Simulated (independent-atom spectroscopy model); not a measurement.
Peak areas are calculated for a homogeneous solid (computed cross sections, dipole angular factors, TPP-2M paths, tabulated binding energies of the elements, no chemical shifts). The TPP-2M gap parameter is set to 0, which shortens the paths if the solid is an insulator. Listed are full shells bound by more than 14 eV, with kinetic energy above 150 eV and area above 1 % of the strongest (a doublet is listed only if both partners pass the cuts on binding and kinetic energy, and then whole if its stronger partner passes 1 %); Auger lines and the 2s levels of N, O and F are left out, and shallow levels are bands in real solids. Conditions: photon energy 1486.7 eV, 45° between source and analyser; density 4.979 g/cm³.

Problem. Which composition gives this spectrum?

| binding energy (eV) | relative intensity |
| --- | --- |
| 20.1 | 3.0 |
| 21.6 | 1.6 |
| 38.9 | 1.6 |
| 88.6 | 21.8 |
| 91.4 | 11.3 |
| 134.2 | 17.9 |
| 136.0 | 12.3 |
| 139.8 | 11.1 |
| 270.0 | 22.7 |
| 280.3 | 11.7 |
| 358.7 | 8.7 |
| 1021.8 | 100.0 |
| 1044.9 | 50.0 |
| 1196.2 | 20.9 |

In this model the signal per atom, relative to the largest, is 0.454 for the peak at 270.0, 1.00 for the peak at 1021.8.

A. SrZn₁₃
B. SrZn₂
C. SrZn₅
D. SrZn₁₁

Solution. B. Assignments: 20.1 Sr 4p3/2, 21.6 Sr 4p1/2, 38.9 Sr 4s, 88.6 Zn 3p3/2, 91.4 Zn 3p1/2, 134.2 Sr 3d5/2, 136.0 Sr 3d3/2, 139.8 Zn 3s, 270.0 Sr 3p3/2, 280.3 Sr 3p1/2, 358.7 Sr 3s, 1021.8 Zn 2p3/2, 1044.9 Zn 2p1/2, 1196.2 Zn 2s. Intensity over signal per atom gives Sr 22.7/0.454 ≈ 50, Zn 100.0/1.00 ≈ 100, in the ratio 1 : 2.
